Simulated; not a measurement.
AlRh₃N:
```yaml
crystal:
  lattice:
    - [4.01030, 0.00000, 0.00000]
    - [0.00000, 4.01030, 0.00000]
    - [0.00000, 0.00000, 4.01030]
  atoms:
    - { symbol: Al, position: [0.00000, 0.00000, 0.00000] }
    - { symbol: Rh, position: [0.00000, 0.50000, 0.50000] }
    - { symbol: Rh, position: [0.50000, 0.00000, 0.50000] }
    - { symbol: Rh, position: [0.50000, 0.50000, 0.00000] }
    - { symbol: N, position: [0.50000, 0.50000, 0.50000] }
```
The run is spin-polarised, with small parallel moments on the three Rh atoms.

Relaxed with r²SCAN.

Q: Which orbitals make up the states near the Fermi level at the r²SCAN level (PAW)?

A: Within 0.5 eV of the Fermi level: Rh 4d 80 %, N 2p 11 %. Projections are on Löwdin-orthogonalised atomic valence shells; empty p or d shells of many metals are not among them.

Q: Tabulate the density of states.

A: States/eV per cell of 5 atoms, in 0.25 eV bins, energy from the Fermi level.

| E (eV) | total | Rh 4d | Al 3p | N 2p |
|---|---|---|---|---|
| -7.85 | 1.31 | 0.45 | 0.03 | 0.68 |
| -7.60 | 2.03 | 0.71 | 0.07 | 0.90 |
| -7.35 | 2.30 | 0.85 | 0.06 | 0.97 |
| -7.10 | 3.90 | 1.61 | 0.08 | 1.15 |
| -6.85 | 4.67 | 1.86 | 0.09 | 1.17 |
| -6.60 | 2.27 | 0.84 | 0.02 | 0.95 |
| -6.35 | 1.00 | 0.36 | 0.01 | 0.57 |
| -6.10 | 0.53 | 0.19 | 0.02 | 0.29 |
| -5.85 | 0.55 | 0.23 | 0.09 | 0.14 |
| -5.60 | 0.68 | 0.33 | 0.17 | 0.06 |
| -5.35 | 1.19 | 0.70 | 0.29 | 0.02 |
| -5.10 | 3.47 | 2.33 | 0.67 | 0.10 |
| -4.85 | 5.11 | 3.73 | 0.80 | 0.20 |
| -4.60 | 8.35 | 6.38 | 1.24 | 0.29 |
| -4.35 | 5.55 | 4.50 | 0.73 | 0.09 |
| -4.10 | 3.74 | 3.10 | 0.43 | 0.04 |
| -3.85 | 3.45 | 2.95 | 0.33 | 0.03 |
| -3.60 | 4.46 | 3.99 | 0.31 | 0.03 |
| -3.35 | 4.04 | 3.75 | 0.18 | 0.02 |
| -3.10 | 4.44 | 4.08 | 0.16 | 0.08 |
| -2.85 | 7.07 | 6.35 | 0.29 | 0.20 |
| -2.60 | 5.06 | 4.35 | 0.36 | 0.12 |
| -2.35 | 4.79 | 4.18 | 0.35 | 0.06 |
| -2.10 | 5.28 | 4.88 | 0.15 | 0.05 |
| -1.85 | 5.92 | 5.66 | 0.07 | 0.05 |
| -1.60 | 6.71 | 6.39 | 0.06 | 0.08 |
| -1.35 | 5.30 | 4.97 | 0.10 | 0.04 |
| -1.10 | 2.85 | 2.58 | 0.08 | 0.04 |
| -0.85 | 2.40 | 2.18 | 0.03 | 0.08 |
| -0.60 | 2.83 | 2.62 | 0.03 | 0.15 |
| -0.35 | 3.49 | 3.18 | 0.04 | 0.21 |
| -0.10 | 3.82 | 3.15 | 0.11 | 0.45 |
| 0.15 | 4.21 | 3.18 | 0.25 | 0.59 |
| 0.40 | 3.33 | 2.37 | 0.33 | 0.44 |
| 0.65 | 2.42 | 1.64 | 0.28 | 0.32 |
| 0.90 | 1.54 | 0.94 | 0.20 | 0.23 |
| 1.15 | 1.10 | 0.60 | 0.15 | 0.16 |
| 1.40 | 2.23 | 0.79 | 0.49 | 0.27 |
| 1.65 | 1.86 | 0.72 | 0.28 | 0.26 |
| 1.90 | 1.86 | 0.70 | 0.33 | 0.27 |
| 2.15 | 1.50 | 0.53 | 0.32 | 0.21 |
| 2.40 | 1.68 | 0.57 | 0.43 | 0.24 |
| 2.65 | 1.77 | 0.55 | 0.68 | 0.20 |
| 2.90 | 2.59 | 0.88 | 0.88 | 0.26 |
| 3.15 | 2.57 | 0.87 | 0.85 | 0.30 |
| 3.40 | 2.97 | 0.95 | 0.87 | 0.36 |
| 3.65 | 2.74 | 0.83 | 0.75 | 0.33 |
| 3.90 | 1.72 | 0.48 | 0.60 | 0.21 |
| 4.15 | 1.52 | 0.40 | 0.58 | 0.17 |
| 4.40 | 2.09 | 0.49 | 0.64 | 0.25 |
| 4.65 | 2.10 | 0.46 | 0.57 | 0.26 |

Space group Pm-3m (anti-perovskite). The start of the workflow was typed in or built on a structure type; neither database checked (COD, Materials Project) lists it. Whether it is the stable phase at ambient conditions was not checked. Symmetry was held in the r²SCAN relaxation; whether a distortion lowers the energy is not shown. The final state is ferromagnetic, the only order run, not a proven ground state. Its moment, and with it the spin splitting of the bands, is not converged in the k-mesh: 1.01, 0.75 and 0.52 μB per cell on 6×6×6, 8×8×8 and 10×10×10 meshes. The table sums both spins of the 10×10×10 state, sampled on a 16×16×16 mesh. The volume moved by 18 % from the start of the relaxation. Other orbital occupations within this spin state were not tried. No Hubbard U is applied. Scalar-relativistic: spin–orbit coupling is off unless named, which matters more the heavier the elements.

Potentials: the earlier of the program's two PAW sets. The files were generated under PBE; for other functionals the program regenerates the frozen cores, and for LDA and PBEsol the local potential too.
